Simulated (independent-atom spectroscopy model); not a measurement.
## Simulated characterisation of MgF₂

Density 3.15 g/cm³ (nominal value); formula mass 62.3 g/mol; mass fractions Mg 39.0 %, F 61.0 %.

**Microprobe k-ratios.** Simulated microprobe data: single-scattering Monte Carlo (8000 tracks, Dirac elastic cross sections, Joy-Luo stopping), k-ratios against notional pure-element standards, absorption on the way out, no fluorescence or Coster-Kronig feeding. H to Be give no line. Absorption of lines under 1 keV comes from tables that are poor there, so their k-ratios are uncertain by tens of per cent; lines near an edge of the matrix are ill-defined too.

Beam 25 keV at normal incidence, take-off angle 52.5°.

```tsv
line	mass share (%)	k-ratio	k / mass fraction	escaping fraction	mean depth (nm)
Mg Kα	39.0	0.175	0.45	0.33	1600
F Kα	61.0	0.473	0.78	0.43	1700
```

**Microprobe k-ratios.** Simulated microprobe data: single-scattering Monte Carlo (8000 tracks, Dirac elastic cross sections, Joy-Luo stopping), k-ratios against notional pure-element standards, absorption on the way out, no fluorescence or Coster-Kronig feeding. H to Be give no line. Absorption of lines under 1 keV comes from tables that are poor there, so their k-ratios are uncertain by tens of per cent; lines near an edge of the matrix are ill-defined too.

Beam 25 keV at normal incidence, take-off angle 40°.

| line | mass share (%) | k-ratio | k / mass fraction | escaping fraction | mean depth (nm) |
| --- | --- | --- | --- | --- | --- |
| Mg Kα | 39.0 | 0.154 | 0.39 | 0.28 | 1600 |
| F Kα | 61.0 | 0.455 | 0.75 | 0.37 | 1700 |

**Microprobe k-ratios.** k-ratios are calculated against notional pure-element standards by Monte Carlo with 8000 tracks; absorption is included, secondary fluorescence is not, and H to Be give no line. Absorption of lines under 1 keV comes from tables that are poor there, so their k-ratios are uncertain by tens of per cent; lines near an edge of the matrix are ill-defined too.

Beam 20 keV at normal incidence, take-off angle 40°.

```csv
line,mass share (%),k-ratio,k / mass fraction,escaping fraction,mean depth (nm)
Mg Kα,39.0,0.195,0.50,0.39,1100
F Kα,61.0,0.491,0.81,0.49,1100
```

**Microprobe k-ratios.** Simulated microprobe data: single-scattering Monte Carlo (8000 tracks, Dirac elastic cross sections, Joy-Luo stopping), k-ratios against notional pure-element standards, absorption on the way out, no fluorescence or Coster-Kronig feeding. H to Be give no line. Absorption of lines under 1 keV comes from tables that are poor there, so their k-ratios are uncertain by tens of per cent; lines near an edge of the matrix are ill-defined too.

Beam 5 keV at normal incidence, take-off angle 52.5°.

```
 line  mass share (%)  k-ratio  k / mass fraction  escaping fraction  mean depth (nm)
Mg Kα            39.0    0.368               0.94               0.93               82
 F Kα            61.0    0.601               0.99               0.95               92
```

Run times: 4 timed runs behind this took 0.11 to 0.76 s of wall time each, on one thread of Intel Xeon at 2.6 GHz (Ice Lake). The hosts were shared with other jobs.
